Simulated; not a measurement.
The relaxed structure here is a generated cell of BAs: the first start was made by a random draw of sites in a space group, and the end was not matched to a known phase here, so it may be hypothetical. Known forms of BAs include space group No. 216.

The end point of a relaxation of BAs. Space group I2₁2₁2₁ (No. 24). Level of theory: r2SCAN (plane waves to 500 eV, PAW, scalar-relativistic).

```cif
data_As8B8
_chemical_formula_sum 'As8 B8'
_space_group_name_H-M_alt 'I212121'
_space_group_IT_number 24
_space_group_name_Hall 'I 2b 2c'
_cell_length_a 6.17329
_cell_length_b 6.27306
_cell_length_c 7.20401
_cell_angle_alpha 90.000
_cell_angle_beta 90.000
_cell_angle_gamma 90.000
loop_
_atom_site_label
_atom_site_type_symbol
_atom_site_symmetry_multiplicity
_atom_site_Wyckoff_symbol
_atom_site_fract_x
_atom_site_fract_y
_atom_site_fract_z
_atom_site_occupancy
As1 As 4 b 0.25000 0.57591 0.00000 1
As2 As 4 a 0.20375 0.00000 0.25000 1
B1 B 4 a 0.12927 0.50000 0.25000 1
B2 B 4 c 0.00000 0.25000 0.36238 1
```
(The calculation used a cell of 8 atoms; values per cell refer to that cell.)

```json
{
 "volume_per_atom": "17.44 Å³",
 "density": "4.08 g/cm³",
 "band_gap": "no gap (metallic)",
 "Density of states at the Fermi level": "about 0.22 states/eV/atom (0.05 eV Fermi–Dirac broadening, 11×11×11 k-mesh)",
 "shortest_distances": "B–B 1.94 Å; As–B 2.01 Å; As–As 3.23 Å",
 "k-mesh": "11×11×11"
}
```

Band energies at high-symmetry points (eV from the Fermi level; labels of this space group; no spin-orbit coupling), from −5 eV up to 4.4 eV:

```csv
point,energies
Γ,-4.36 -3.55 -2.82 -1.52 -0.89 0.60 0.77 2.25 2.59 3.05 4.01 4.21
X,-4.42 -3.35 -3.14 -2.92 -2.12 -0.62 -0.26 0.57 0.86 1.61 2.00 3.18 4.19
F2,-4.79 -4.63 -3.61 -3.21 -2.56 -1.99 -0.69 -0.21 0.48 0.63 1.66 2.12 3.30 3.80
Σ0,-4.79 -4.63 -3.61 -3.21 -2.56 -1.99 -0.69 -0.21 0.48 0.63 1.66 2.12 3.30 3.80
Y0,-4.31 -3.74 -3.07 -2.57 -2.01 -0.91 -0.33 0.40 0.86 1.87 2.12 3.04 4.19
U0,-4.31 -3.74 -3.07 -2.57 -2.01 -0.91 -0.33 0.40 0.86 1.87 2.12 3.04 4.19
R,-4.88 -4.15 -3.85 -2.99 -2.81 -2.78 -0.78 -0.76 0.19 1.38 2.44 2.96 3.32 3.85
W,-4.57 -4.57 -3.92 -3.92 -2.34 -2.34 -0.87 -0.87 0.15 0.15 2.42 2.42 3.50 3.50
```

No spin polarisation in the result.

The run could not lose the symmetry of its start, so the end can be a saddle point.
